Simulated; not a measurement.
Crystals of one structure type (zinc blende) and one family of elements, relaxed and computed with an electronic-structure code at the HSE06 level (PAW).

```
crystal  V (Å³/atom)  B₀ by P(V) fit (GPa)
-------  -----------  --------------------
GeS            27.96                  44.7
SnS            34.22                  38.3
PbS            36.08                     ?
SnTe           46.22                  26.8
TePb           48.42                  26.5
```

**Question.** Fit a straight line to ln B₀ against ln V and predict the withheld value.

**Answer.** Least squares on the 4 shown rows: ln B₀ = -1.00 × ln V + (7.147), with a scatter of 2 %. For PbS this gives 35.2. The run itself gave 38.1, outside the scatter: the line misses something about this case.

Constructed cells (a structure type filled with these elements, in neither database checked): GeS, zinc blende; PbS, zinc blende; TePb, zinc blende. Not the usual ambient phase: SnS, zinc blende; PbS, zinc blende; SnTe, zinc blende; TePb, zinc blende. All cells were relaxed under the symmetry of their starts (and spin orders); stability against distortions was not tested throughout. Scalar-relativistic: spin–orbit coupling is off unless named, which matters more the heavier the elements.

Potentials: the later of the program's two PAW sets.
